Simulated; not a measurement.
## Polymorphs of Ge3N4

10 relaxations of Ge3N4 ended in 9 distinct structures. Method: PBEsol (plane waves to 420 eV, PAW, scalar-relativistic).

```tsv
#	space group	Pearson	type	E − E(lowest) (eV/atom)	V (Å³/atom)	gap (eV, no SOC)	runs ending here
1	P6₃/m	hP14	β-Si3N4	0.000	12.39	2.09	1
2	I-43d	cI28	willemite-II (started as Th3P4)	0.048	11.29	1.85	1
3	Fd-3m	cF56	spinel	0.050	9.96	2.14	1
4	C2/m	mS14	–	0.193	11.32	1.83	1
5	Cm	mS14	–	0.242	10.19	1.16	1
6	P-4	tP7	–	0.453	10.73	1.07	2
7	P31m	hP7	–	0.78	13.51	0.00	1
8	I4/mmm	tI14	–	1.03	16.86	0.00	1
9	Im-3m	cI14	AFLOW prototype A4B3_cI14_229_c_b (as in Pt3O4)	1.68	10.53	0.00	1
```

P6₃/m, hP14 is the lowest of the structures calculated here.

```cif
data_Ge6N8
_chemical_formula_sum 'Ge6 N8'
_space_group_name_H-M_alt 'P63/m'
_space_group_IT_number 176
_space_group_name_Hall '-P 6c'
_cell_length_a 8.05658
_cell_length_b 8.05658
_cell_length_c 3.08457
_cell_angle_alpha 90.000
_cell_angle_beta 90.000
_cell_angle_gamma 120.000
loop_
_atom_site_label
_atom_site_type_symbol
_atom_site_symmetry_multiplicity
_atom_site_Wyckoff_symbol
_atom_site_fract_x
_atom_site_fract_y
_atom_site_fract_z
_atom_site_occupancy
Ge1 Ge 6 h 0.23716 0.40659 0.25000 1
N1 N 6 h 0.33037 0.02580 0.25000 1
N2 N 2 c 0.33333 0.66667 0.25000 1
```

Probably no minimum, since a slightly shaken restart fell lower: P31m, hP7 (by 0.54 eV/atom, to Cm); Im-3m, cI14, AFLOW prototype A4B3_cI14_229_c_b (as in Pt3O4) (by 1.49 eV/atom, to C2/m). Each run could gain symmetry but not lose that of its start, so entries can be saddle points. All of these are generated cells (placed on structure types, drawn at random, substituted or restacked). The β-Si3N4 and spinel types are the known β and γ phases of Ge3N4; the others were not matched to a known phase here. The I-43d cell was set up as the Th3P4 type, which has eightfold Ge, but its volume, well above that of spinel with its partly sixfold Ge, points to fourfold Ge, as in the willemite-II type on the same sites. The I4/mmm cell holds N–N pairs 1.21 Å apart, so it is no ordinary nitride. Energies are at zero temperature and pressure, without zero-point motion. The runs use different k-meshes, so differences are rounded accordingly. No spin polarisation in the result. Gaps of cells over 8 atoms come from the SCF mesh and high-symmetry points alone.
